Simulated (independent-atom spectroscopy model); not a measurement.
# X-ray fluorescence of Ti₂Ga₃

Material: Ti₂Ga₃, density 6.396 g/cm³ (from a cell in the Crystallography Open Database). Simulated primary fluorescence of a thick homogeneous sample (Sherman equation, xraylib cascade cross sections); no secondary enhancement or detector response. Only a fixed set of main lines is modelled (Kα, Kβ; from Sc Lℓ, Lη, Lα, Lβ1-4,6,15, Lγ1-3; from Gd Mα and Mβ, which are rough), and Siegbahn partners within 80 eV are merged at their weighted mean. Lines under 1 keV or 0.3 % are left out.

Conditions: 8.048 keV photons, incidence 90°, take-off 30° from the surface.

| energy (keV) | assignment | relative intensity | depth (μm) |
| --- | --- | --- | --- |
| 4.509 | Ti Kα1,2 | 100.0 | 2.7 |
| 4.932 | Ti Kβ1,3 | 15.8 | 3.2 |

The depth is the 1/e sampling depth of each line in this geometry.

No peak is listed for Ga: its lines are not excited, lie outside the range or fall under the cut.
